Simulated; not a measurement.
# MnInCu$_{4}$ (P6/mmm) at 2 levels of theory

One geometry, relaxed with PBE; plane waves with PAW potentials, scalar-relativistic. Collinear spin; the first row ends at 3.7 μB a primitive cell. Gaps are the least over mesh and band path; pressure is positive in compression.

```
Mn In Cu
1.0
     4.22295    0.00000    0.00000
    -2.11148    3.65718    0.00000
     0.00000    0.00000    5.52190
Mn In Cu
1 1 4
Cartesian
  0.0000 0.0000 2.7609
  0.0000 0.0000 0.0000
  0.0000 2.4381 4.0292
  0.0000 2.4381 1.4927
  2.1115 1.2191 1.4927
  2.1115 1.2191 4.0292
```

```json
{"level": "PBE", "cutoff (eV)": "420", "k mesh": "12×12×8", "gap (eV)": "0", "pressure (GPa)": "0.0", "largest moment (μB)": "3.61"}
```

What comes out on the same cell with r2SCAN?

| level | cutoff (eV) | k mesh | gap (eV) | pressure (GPa) | largest moment (μB) |
| --- | --- | --- | --- | --- | --- |
| r2SCAN | 500 | 12×12×8 | 0 | -2.7 | 4.03 |

The state reached may not be the lowest one.

The cell was found from a structure generator's guess, not taken from experiment.

Run times: 3 of the runs behind this (inputs of 6 atoms) needed 50 s to 1.9 min of wall time each, on 4 threads of Intel Xeon Platinum 8375C (Ice Lake). The hosts were shared with other jobs. The program was a development build.
